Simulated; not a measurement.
TiS₂ (space group Fd-3m)

```
CELL_PARAMETERS angstrom
      0.00000     4.80945     4.80945
      4.80945     0.00000     4.80945
      4.80945     4.80945     0.00000
ATOMIC_POSITIONS crystal
  Ti 0.62500 0.62500 0.12500
  Ti 0.62500 0.12500 0.62500
  Ti 0.62500 0.62500 0.62500
  Ti 0.12500 0.62500 0.62500
  S  0.87504 0.87504 0.87504
  S  0.87512 0.37496 0.37496
  S  0.87504 0.87504 0.37488
  S  0.37496 0.87512 0.37496
  S  0.37488 0.87504 0.87504
  S  0.37496 0.37496 0.37496
  S  0.87504 0.37488 0.87504
  S  0.37496 0.37496 0.87512
```

This relaxed cell (volume V₀) is scaled evenly in all directions, its shape held. The atoms relax within the cell's symmetry.

Computed with PBEsol (plane waves to 420 eV, PAW, scalar-relativistic). k mesh 7×7×7 (Γ-centred), Fermi-Dirac smearing 0.05 eV. Energies are smeared free energies. At this level the bands of TiS2 touch or barely overlap. This structure of TiS2 comes from the Materials Project and wasn't matched to a measured cell, so whether it has been observed is unchecked; the measured ambient cells at hand have space group No. 164. TiS2 is run without spin polarisation. TiS2 was relaxed with its symmetry unable to fall. The zero of ΔE is the relaxed starting cell. The last digit holds for this mesh only.

```json
[
 {"V (Å³/atom)": "16.687", "ΔE (meV/atom)": "37.3"},
 {"V (Å³/atom)": "17.150", "ΔE (meV/atom)": "19.9"},
 {"V (Å³/atom)": "17.614", "ΔE (meV/atom)": "8.4"},
 {"V (Å³/atom)": "18.078", "ΔE (meV/atom)": "2.0"},
 {"V (Å³/atom)": "18.541", "ΔE (meV/atom)": "0.0"},
 {"V (Å³/atom)": "19.005", "ΔE (meV/atom)": "1.8"},
 {"V (Å³/atom)": "19.468", "ΔE (meV/atom)": "6.9"},
 {"V (Å³/atom)": "19.932", "ΔE (meV/atom)": "14.9"},
 {"V (Å³/atom)": "20.395", "ΔE (meV/atom)": "25.4"}
]
```

Q: What is the fitted pressure derivative B₀′?

A: 4.7.

Q: What bulk modulus B₀ follows from a third-order Birch-Murnaghan fit?

A: 52.7 GPa.

(A scan under strain: stresses follow from slopes of the energy per volume, elastic moduli from its curvatures.)
